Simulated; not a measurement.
Input file for the program:

Input:
```yaml
crystal:
  lattice:
    - [0.0, 2.0197948453, 2.0197948453]
    - [2.0197948453, 0.0, 2.0197948453]
    - [2.0197948453, 2.0197948453, 0.0]
  atoms:
    - { symbol: Al, position: [0.0, 0.0, 0.0] }
kpoints:
  mp_grid: { grid: [17, 17, 17] }
  band_path:
    path:
      - [[0.0, 0.0, 0.0], [0.5, 0.0, 0.5], [0.625, 0.25, 0.625]]  # Γ-X-U
      - [[0.375, 0.375, 0.75], [0.0, 0.0, 0.0], [0.5, 0.5, 0.5], [0.5, 0.25, 0.75], [0.5, 0.0, 0.5]]  # K-Γ-L-W-X
    npoints: 18
basis: { xc_grid: 2 }
hamiltonian:
  xc: pbe
  pseudopotentials: { paw: { folder: ./paw }, kind: paw }
scf:
  n_extra_bands: 8
  convergence: { dr2_threshold: 0.0000000001 }
  occupations: { method: gaussian, width: 0.1 }
checkpoint: { write: metal.run }
output:
  forces: true
  stress: true
  eigenvalues: true
  cutoff_correction: 700 eV
  dos:
    e_range: [-15.0, 12.0]
    de: 0.05
    nscf_kmesh: { grid: [26, 26, 26] }
    projected: { site_lists: { cell: [Al] } }
```

Output (shortened):

```
Pseudopotential: Al, paw, valence charge 3
Functional definition: PBE
Crystal: 1 atoms, lattice volume = 16.480 Å³
Basis set: ecut = 420 eV, 331 PW (Γ), exchange–correlation on 40×40×40 points (8 copies of the dense FFT grid, shifted against one another)
Bands: 10, of which v1, the nominal top of the filled ones, is band 2 counted from 1 (1 counted from 0)
Symmetry: 48 space group operations
Space group: Fm-3m (ITA 225), of the structure as read, at distance tolerance 2.5e-5 Å
k-points: 165 of 4913
SCF iter   1: F=—  HF=-537.540227 eV  |F-HF|=—  |Δ(HF+E_count)|=         —  Δρ=2.27e-2  dr2=8.97e-2  ethr=3.10e-3  ⟨swp⟩=4.4  Hψ=10980  notcnv=0  defer=33
preconditioner: auto → none
SCF iter   2: F=—  HF=-537.517727 eV  |F-HF|=—  |Δ(HF+E_count)|=   2.25e-2  Δρ=1.10e-2  dr2=2.11e-2  ethr=2.99e-3  ⟨swp⟩=1.6  Hψ=3216  notcnv=0  defer=413
SCF iter   3: F=—  HF=-537.506534 eV  |F-HF|=—  |Δ(HF+E_count)|=   1.12e-2  Δρ=2.32e-4  dr2=9.91e-6  ethr=7.05e-4  ⟨swp⟩=1.1  Hψ=1183  notcnv=0  defer=481
SCF iter   4: F=—  HF=-537.506520 eV  |F-HF|=—  |Δ(HF+E_count)|=   1.39e-5  Δρ=2.09e-5  dr2=6.76e-8  ethr=3.30e-7  ⟨swp⟩=2.1  Hψ=1398  notcnv=0  defer=481
SCF iter   5: F=—  HF=-537.506520 eV  |F-HF|=—  |Δ(HF+E_count)|=   1.97e-8  Δρ=1.57e-6  dr2=2.20e-10  ethr=2.25e-9  ⟨swp⟩=1.1  Hψ=1176  notcnv=0  defer=481
SCF iter   6: F=-537.506520 eV  HF=-537.506520 eV  |F-HF|=2.27e-13  |Δ(HF+E_count)|=  3.30e-11  Δρ=8.70e-8  dr2=5.09e-13  ethr=3.33e-12  ⟨swp⟩=8.1  Hψ=7288  notcnv=0
SCF 1 converged in 6 iterations: F = -537.506520 eV  dr2 = 5.09e-13
NSCF: frozen V_eff on 110 k-points
NSCF: frozen V_eff on 511 k-points
SCF converged after 6 iterations
Free energy (F): -537.506520 eV
Harris-Foulkes:  -537.506520 eV  (|F-HF|=2.27e-13)
Internal energy: -537.503950 eV  (E = F + TS)
E sigma→0 (E₀):  -537.505235 eV
Entropy (-TS):   -0.002570 eV (-2.570 meV/atom)
Estimated correction to a cutoff of 700 eV: -0.000286 eV
Fermi energy:    7.950199 eV
--- Per-component energies (eV) ---
  E_band       = 10.570430
  E_kinetic    = 22.514881
  E_local      = 10.530120  (includes V_loc(G=0)·N_el)
  E_nonlocal   = 9.988246
  E_hartree    = 0.101346
  E_xc         = -37.687834
  E_vxc        = -29.171351  (∫ρ·V_xc dr)
  E_paw        = -469.405675  (= ΣΔE_a)
  E_vpaw       = -3.494155  (= ΣTr[D̂ρ^β])
  E_aug_tail   = -0.000002  (compensation charges beyond the density's cutoff)
  E_ewald      = -73.545031
  E_smearing   = -0.002570  (= −TS)
  E_closure    =  0.000000  (closes the sum)
  Σ components = -537.506520   (vs F -537.506520, Δ=0.00e0)
  [band-id]    e_kinetic+e_local+e_nonlocal+2·e_hartree+e_vxc+e_vpaw+e_augmentation_tail = 10.570430   (vs E_band 10.570430, Δ=-2.57e-7)
--- Forces (eV/Å), atoms counted from 1 ---
  atom   1  Al     0.00000000     0.00000000     0.00000000
  max |Σ_I F_I| component: 0.0 eV/Å
--- Stress (GPa, compression-positive) ---
        0.000801       0.000000       0.000000
        0.000000       0.000801       0.000000
        0.000000       0.000000       0.000801
  P = ⅓ Tr σ = 0.0008 GPa (0.008 kbar)
--- Band table (eV; the first three rows and the last of 165) ---
  k-point 0: bands = ["-3.1851", "20.4763", "20.4763", "20.4763", "22.0803", "22.0803", "22.0803", "24.4601", "27.1597", "27.1597"]
  k-point 1: bands = ["-3.0910", "18.8807", "20.1597", "20.1597", "22.5413", "22.5413", "22.6502", "25.4155", "26.6508", "26.6508"]
  k-point 2: bands = ["-2.8093", "16.5391", "19.6408", "19.6408", "22.6835", "23.4521", "23.4521", "25.6124", "25.6124", "27.5358"]
  k-point 164: bands = ["6.3623", "7.3816", "8.4584", "9.3141", "23.0264", "23.7856", "24.5218", "26.7262", "34.4075", "39.0505"]
```

Cost: around 10 core-seconds (rough) on shared cores.

Symmetry was held in the PBE relaxation.

Potentials: the earlier of the program's two PAW sets.

The program is a plane-wave DFT code.
